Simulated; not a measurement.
SiO₂ in space group P3_221 (No. 154; Si on 3a, O on 6c) at seven volumes, PBEsol (plane waves, PAW), shape and atoms relaxed at each. One row is withheld.

```
V (Å³/atom)  P (GPa)  gap on the k-mesh (eV)
-----------  -------  ----------------------
11.666          3.93                    5.98
12.051          2.36                    5.89
12.436          1.07                    5.81
12.820          0.01                    5.73
13.205         -0.84                    5.66
13.589             ?                       ?
13.974         -2.07                    5.49
```

### Question
Fit the shown pressures and predict the withheld one.

### Answer
P = (3/2)B₀(x^(7/2) − x^(5/2))[1 + (3/4)(B′ − 4)(x − 1)] with x = (V₀/V)^(2/3). Least squares on the six rows gives V₀ = 12.827 Å³/atom, B₀ = 31.3 GPa, B′ = 5.96. At V = 13.589, x = 0.9623 and P = -1.52 GPa. The run itself gave -1.60 GPa.

### Question
Do the same for the gap.

### Answer
A parabola in y = ln(V/V₀) gives E_g = 5.73 + (-2.7)y + (-1)y² eV; at y = 0.0577 that is 5.57 eV. The run gave 5.59 eV.

The cell was relaxed with PBEsol under the symmetry of its start.

Potentials: the earlier of the program's two PAW sets. The files were generated under PBE; for other functionals the program regenerates the frozen cores, and for LDA and PBEsol the local potential too.
